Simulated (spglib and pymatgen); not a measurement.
SrTiO$_{3}$ in I4/mcm

Space group I4/mcm (No. 140); a = 5.5223 Å, b = 5.5223 Å, c = 7.8453 Å, α = 90.00°, β = 90.00°, γ = 90.00°

```json
[
 {"atom": "Sr", "site": "4b", "symmetry": "-42m", "x": "0.0000", "y": "0.5000", "z": "0.2500"},
 {"atom": "Ti", "site": "4c", "symmetry": "4/m..", "x": "0.0000", "y": "0.0000", "z": "0.0000"},
 {"atom": "O", "site": "8h", "symmetry": "m.2m", "x": "0.2290", "y": "0.2710", "z": "0.0000"},
 {"atom": "O", "site": "4a", "symmetry": "422", "x": "0.0000", "y": "0.0000", "z": "0.2500"}
]
```

Problem. Describe the stacking of atomic layers parallel to (100) and the surface mesh of an ideal cut.

Solution. Surface mesh 5.522 Å × 7.845 Å, angle 90.0°, area 43.32 Å². The stacking repeats (up to a lateral shift) every 2.761 Å. Layers (atoms within 0.1 Å grouped), per mesh:

```csv
layer,height (Å),atoms,formal charge,gap to next (Å)
1,0.00,O2,-4,0.23
2,0.23,O2,-4,1.26
3,1.50,O2 Sr2 Ti2,+8,1.26
```

With formal charges Sr +2, Ti +4, O -2: the layers are charged, but a repeat unit that starts at layer 2 has no dipole, Tasker type II (non-polar for that cut).

Coordinates from mp-4651 of the Materials Project (computed, not measured). (spglib and pymatgen; tolerance 0.01 Å.)
